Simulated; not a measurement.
Starting cell, ZrN (rock salt):

```yaml
crystal:
  lattice:
    - [0.00000, 4.58649, 4.58649]
    - [2.29325, 2.29325, 4.58649]
    - [2.29325, 2.29325, 0.00000]
  atoms:
    - { symbol: N, position: [0.00000, 0.00000, 0.00000] }
    - { symbol: N, position: [0.50000, 0.00000, 0.00000] }
    - { symbol: Zr, position: [0.00000, 0.50000, 0.50000] }
    - { symbol: Zr, position: [0.50000, 0.50000, 0.50000] }
```

The atoms are displaced by Q × the pattern below (from a DFPT mode at X = (0.5, 0.5, 0.0), largest move 1; Q in Å), at fixed cell. (q is in reciprocal vectors of the primitive cell; the cell shown is doubled to hold the pattern.)

| atom | x | y | z |
|---|---|---|---|
| N1 | 0.000 | 0.000 | -0.455 |
| N2 | 0.000 | 0.000 | 0.455 |
| Zr3 | 0.000 | 0.000 | -1.000 |
| Zr4 | 0.000 | 0.000 | 1.000 |

Method: r2SCAN (plane waves to 500 eV, PAW, scalar-relativistic). k mesh 17×17×17 (Γ-centred), Fermi-Dirac smearing 0.05 eV. With partly filled bands, energies and forces of such displacements shift with the k mesh and the smearing. The PAW data are the program's earlier set. ZrN is run without spin polarisation. ZrN was relaxed with its symmetry unable to fall.

```tsv
Q (Å)	−dE/dQ from forces (eV/Å)
-0.280	12.481
-0.233	9.668
-0.187	7.241
-0.140	5.132
-0.093	3.373
-0.047	1.673
0.000	0.000
0.047	-1.673
0.093	-3.373
0.140	-5.132
0.187	-7.241
0.233	-9.668
0.280	-12.481
```

Task: What harmonic wavenumber does the curvature at Q = 0 give?

Result: 227 cm⁻¹. E″ = 35.75 eV/Å², M = Σ mᵢ|uᵢ|² = 188.2 u, ν̃ = 521.5·√(|E″|/M).

(A displaced cell: forces are minus the slopes of the energy, force constants its curvatures, and phonons follow from these.)
